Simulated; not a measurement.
**Computed properties of TiAlB**

TiAlB:
```
TiAlB
1.0
    1.64165    -7.34040     0.00000
    1.64165     7.34040     0.00000
    0.00000     0.00000     3.05421
Al B Ti
2 2 2
Direct
  0.69498   0.30502   0.25000
  0.30502   0.69498   0.75000
  0.47106   0.52894   0.75000
  0.52894   0.47106   0.25000
  0.08294   0.91706   0.75000
  0.91706   0.08294   0.25000
```

Space group Cmcm (No. 63); conventional cell a = 3.283 Å, b = 14.681 Å, c = 3.054 Å, α = 90.00°, β = 90.00°, γ = 90.00°.

Method: PBE (plane waves, PAW). The cell and atoms are relaxed at this level. Other levels are named where they apply.

### Cell and energy

- Volume per atom = 12.27 Å³
- Density = 3.86 g/cm³
- Formation energy from the elements (no fitted shifts) = -0.62 eV/atom

### Electronic structure

- Electronic character = metallic (no gap)
- Density of states at the Fermi level = 0.36 states/eV per atom (mean over ±0.08 eV)

The start of the workflow was typed in or built on a structure type; neither database checked (COD, Materials Project) lists it. Its standing as an ambient phase is unchecked. The PBE relaxation kept the symmetry of its start; whether a distortion lowers the energy is not shown. The run is not spin-polarised. The references are the lowest solids computed at this level, not always the standard phases.

Potentials: the earlier of the program's two PAW sets.
